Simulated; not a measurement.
Given:

LaBi:
```cif
data_Bi4La4
_chemical_formula_sum 'La4 Bi4'
_space_group_name_H-M_alt 'Fm-3m'
_space_group_IT_number 225
_space_group_name_Hall '-F 4 2 3'
_cell_length_a 6.66052
_cell_length_b 6.66052
_cell_length_c 6.66052
_cell_angle_alpha 90.000
_cell_angle_beta 90.000
_cell_angle_gamma 90.000
loop_
_atom_site_label
_atom_site_type_symbol
_atom_site_symmetry_multiplicity
_atom_site_Wyckoff_symbol
_atom_site_fract_x
_atom_site_fract_y
_atom_site_fract_z
_atom_site_occupancy
La1 La 4 a 0.00000 0.00000 0.00000 1
Bi1 Bi 4 b 0.50000 0.50000 0.50000 1
```
(The calculation used a cell of 2 atoms; values per cell refer to that cell.)

This is the PBE-relaxed structure.

Problem. All from PBE (plane waves, PAW), unless another level is named. Estimate the formation energy from the elements (no fitted shifts).

Solution. -1.06 eV/atom.

Problem. And the density of states at the Fermi level?

Solution. 0.10 states/eV per atom (mean over ±0.08 eV).

The workflow started from an entry of the Crystallography Open Database (COD). Its standing as an ambient phase is unchecked. The cell was relaxed with PBE under the symmetry of its start; its stability against distortions is not shown here. The references are the lowest solids computed at this level, not always the standard phases. Spin–orbit coupling is left out wherever it is not named.

Potentials: the later of the program's two PAW sets.
